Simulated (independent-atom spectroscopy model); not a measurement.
Model calculation of the angle-resolved photoelectron peak ratio of a uniform film on a substrate, with effective attenuation lengths from TPP-2M inelastic mean free paths (nominal band gaps) corrected for elastic scattering by the single-scattering albedo, Dirac-Hartree-Slater cross sections, magic-angle geometry in the dipole approximation. Angles are from the surface normal. Film Ru (11.86 g/cm³) on SrTiO₃ (5.12 g/cm³), photon energy 1253.6 eV, peaks Ru 3d5/2 (film) and O 1s (substrate).

Attenuation lengths: 1.07 nm for the film peak in the film, 0.840 nm for the substrate peak in the film and 1.25 nm in the substrate.

Problem. The model is R = R∞·[1 − exp(−d/(L_f cos θ))]/exp(−d/(L_s cos θ)), with L_f and L_s the lengths of the film and substrate peaks in the film, and R∞ = 3.095 the ratio of the two bulk signals. How thick is the film?

```
emission angle (°)  film/substrate ratio
                 0                  13.9
                10                  14.4
                20                  16.0
                30                  19.5
                40                  26.7
                45                  33.3
                50                  44.1
                55                  63.5
```

Solution. d = 1.5 nm. At normal emission 1 − exp(−d/L_f) = 0.754 and exp(−d/L_s) = 0.168, which gives R ≈ 13.9.
